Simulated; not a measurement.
## What DFT gives for K3GaF6

```
K Ga F
1.0
     0.00000    4.61321    4.61321
     4.61321    0.00000    4.61321
     4.61321    4.61321    0.00000
K Ga F
3 1 6
Direct
  0.75000 0.75000 0.75000
  0.25000 0.25000 0.25000
  0.00000 0.00000 0.00000
  0.50000 0.50000 0.50000
  0.29650 0.70350 0.70350
  0.70350 0.29650 0.70350
  0.70350 0.29650 0.29650
  0.29650 0.70350 0.29650
  0.70350 0.70350 0.29650
  0.29650 0.29650 0.70350
```

Level: PBE, no spin polarisation; 420 eV; 5×5×5 Γ-centred mesh; fermi-dirac occupations (width 0.1 eV); the program, fixed geometry.

**Question.** Which element gives electrons and which takes them?

**Answer.** Bader charges in e: K +0.89 to +0.92, Ga +2.12, F -0.81. In the mean Ga gives up most and F takes most.

**Question.** What is the character of the valence top and the conduction bottom?

**Answer.** Within 0.7 eV of the edges, the states project mainly on F p (98 %) below the gap and on K s (77 %) and F s (12 %) above it.

**Question.** What is the band gap?

**Answer.** The gap is 5.28 eV, direct at the points sampled. A semilocal functional usually gives too small a gap.

**Question.** What is the formation energy?

**Answer.** -2.73 eV an atom against the elements' usual phases (free molecules for gases, crystals otherwise, with no correction for O₂ or N₂), so it is bound against them; other compounds may still compete. Relaxing would lower it.

Origin: a known structure type with other elements, at an estimated volume, so it need not be a known compound.

Time and hardware: the run behind this (10 atoms in its input) took 59 s of wall time on one thread (processor not recorded). The program was a development build.
